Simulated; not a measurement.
TaGa3:
```
CELL_PARAMETERS angstrom
      3.97663     0.00000     0.00000
      0.00000     3.97663     0.00000
      0.00000     0.00000     3.97663
ATOMIC_POSITIONS crystal
  Ga 0.00000 0.50000 0.50000
  Ga 0.50000 0.50000 0.00000
  Ga 0.50000 0.00000 0.50000
  Ta 0.00000 0.00000 0.00000
```

Relaxed with PBEsol. Special points in fractions of this cell's reciprocal vectors: Γ (0.000, 0.000, 0.000); X (0.000, 0.500, 0.000); M (0.500, 0.500, 0.000); R (0.500, 0.500, 0.500).

**Question.** List the band energies nearest the Fermi level at these points for plane-wave PAW PBEsol.

**Answer.** In eV from the Fermi level; about four levels below and three above (degenerate sets whole), none deeper than 8.9 eV; points with the same levels are listed once.

```tsv
k	below	above
Γ	-4.47 -4.47 -2.64 -2.64 -2.64	0.11 0.11 0.11
X	-3.24 -3.24 -3.16 -1.36	0.22 0.28 0.99 0.99
M	-7.21 -7.21 -6.23 -2.24 -2.24	0.53 0.58 0.84
R	-5.35 -3.87 -3.87 -3.87	0.01 1.22 1.22
```

Space group Pm-3m (Cu3Au type). The cell is a constructed one: a structure type filled with these elements; neither database checked (COD, Materials Project) lists it. COD files the formula under space group No. 139, so this cell is another polymorph or a model. Whether it is the stable phase at ambient conditions was not checked. The cell was relaxed with PBEsol under the symmetry of its start. At this level the phase is mechanically unstable. No spin polarisation was allowed. Scalar-relativistic: spin–orbit coupling is off unless named, which matters more the heavier the elements.

Potentials: the earlier of the program's two PAW sets. The files were generated under PBE; for other functionals the program regenerates the frozen cores, and for LDA and PBEsol the local potential too.
